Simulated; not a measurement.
One stationary structure of MgB₂. Space group P6/mmm (No. 191), AFLOW prototype AB2_hP3_191_a_d (C32, as in AlB2). Computed with PBEsol (plane waves to 420 eV, PAW, scalar-relativistic).

Space group P6/mmm (No. 191); a = b = 3.063 Å, c = 3.500 Å, α = β = 90.00°, γ = 120.00°

| atom | site | symmetry | x | y | z |
|---|---|---|---|---|---|
| Mg | 1a | 6/mmm | 0.0000 | 0.0000 | 0.0000 |
| B | 2d | -6m2 | 0.3333 | 0.6667 | 0.5000 |

- Volume per atom = 9.48 Å³
- Density = 2.68 g/cm³
- Band gap = no gap (metallic)
- Density of states at the Fermi level = about 0.23 states/eV/atom (0.05 eV Fermi–Dirac broadening, 17×17×13 k-mesh)
- Shortest distances = B–B 1.77 Å; B–Mg 2.49 Å; Mg–Mg 3.06 Å
- k-mesh = 17×17×13

Band energies at high-symmetry points (eV from the Fermi level; labels of this space group; no spin-orbit coupling), from −5 eV up to 3.3 eV:

| point | energies |
|---|---|
| Γ | -2.95 0.42 0.42 1.70 |
| M | -2.16 0.24 3.14 |
| K | 1.85 1.85 |
| A | 0.80 0.80 |
| L | -3.58 -1.87 -1.30 |
| H | -2.02 -2.02 |

No spin polarisation in the result.

The run could not lose the symmetry of its start.

The first start was generated by placing the elements on the sites of a structure type. A measured structure of MgB2 has the same space group, P6/mmm (No. 191); the sites were not compared with it.
